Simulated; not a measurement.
Li$_{2}$Ga in space group Cmcm (No. 63; Li on 4c, Li on 4c, Ga on 4c), plane-wave PAW PBE, all energies at zero smearing, with the estimated change up to a 700 eV cutoff added, with one set of potentials and settings (totals compare only within such a set). Cell of 6 atoms (4 Li, 2 Ga): -8386.615 eV.

| element | reference phase | E (eV/atom) |
|---|---|---|
| Li | Fm-3m, 1 atoms in the cell | -204.6902 |
| Ga | Cmce, 4 atoms in the cell | -3783.0209 |

Formation energy per atom, worked out: (-8386.615 − 4×(-204.6902) − 2×(-3783.0209))/6 = -0.302 eV/atom (-29 kJ per mol of atoms), at 0 K, without zero-point energy or fitted corrections.

The first step of the workflow began from a Materials Project structure, measured or hypothetical; the Crystallography Open Database files this formula in space group No. 63, but the cells were not matched. Whether it is the stable phase at ambient conditions was not checked. The PBE relaxation kept the symmetry of its start; its stability against distortions is not shown here. The references are the lowest solids computed at this level, not always the standard phases.

Potentials: the later of the program's two PAW sets.
